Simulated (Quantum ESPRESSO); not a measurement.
## Electric field gradients in F$_{2}$

```yaml
crystal:
  lattice:
    - [3.54012, -2.09190, 0.00000]
    - [3.54012, 2.09190, 0.00000]
    - [0.00000, 0.00000, 6.37573]
  atoms:
    - { symbol: F, position: [0.91254, 0.08746, 0.09601] }
    - { symbol: F, position: [0.08746, 0.91254, 0.90399] }
    - { symbol: F, position: [0.58746, 0.41254, 0.59601] }
    - { symbol: F, position: [0.41254, 0.58746, 0.40399] }
```
The geometry is a computed Materials Project entry, not a measured one. It is F2 in Cmce; whether this form has been observed was not checked. Stability against distortions was not tested. Forces on the atoms reach 0.22 eV/Å at this level.

Computed: field gradients by the PAW reconstruction of the field gradient on a scalar-relativistic PBE ground state (a modified build of Quantum ESPRESSO, JTH datasets), 22.5 Ha, k-mesh 6×6×4 through Γ.

```tsv
site	site symmetry	Vzz (a.u.)	η_Q	∣C_Q∣ (MHz)
F (atoms 1, 2, 3, 4)	m	6.474	0.01	–
```

Principal values are ordered |Vxx| ≤ |Vyy| ≤ |Vzz|, η = (Vxx − Vyy)/Vzz, and C_Q = eQVzz/h is given by its size. Cores are frozen. Against all-electron runs on small test molecules, this scheme's |Vzz| missed by −6 to +4 % (−29 % in KF) on F.
